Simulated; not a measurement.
The calculation used an electronic-structure code, DFT PBE, scalar-relativistic, plane waves, PAW.

Cutoff 420 eV; k points 18×18×18 on the computed 3-atom cell (Γ-centred); Gaussian smearing, width 0.10 eV; no spin polarisation.

```
CELL_PARAMETERS angstrom
-1.62882 1.62882 5.79542
1.62882 -1.62882 5.79542
1.62882 1.62882 -5.79542
ATOMIC_POSITIONS crystal
Be 0.37000 0.37000 0.00000
Be 0.63000 0.63000 0.00000
Cd 0.00000 0.00000 0.00000
```

Q: Is this geometry at equilibrium? Which atom feels the largest force?

A: It isn't. Atom 2 (Be) feels (0.00, 0.00, 0.08) eV/Å, 0.082 eV/Å in size, and symmetry-related atoms feel the same size.

Q: Give all forces and the stress.

A:
```
atom Fx Fy Fz
 Be1  0.000  0.000  -0.082
 Be2  0.000  0.000   0.082
 Cd3  0.000  0.000   0.000
```
Stress (GPa, compression positive):
```
-10.90   0.00   0.00
  0.00 -10.90   0.00
  0.00   0.00  -9.68
```

Run time: the PBE single point behind this (3 atoms in its input) took 15 s of wall time on one thread (processor not recorded). The program was a development build.
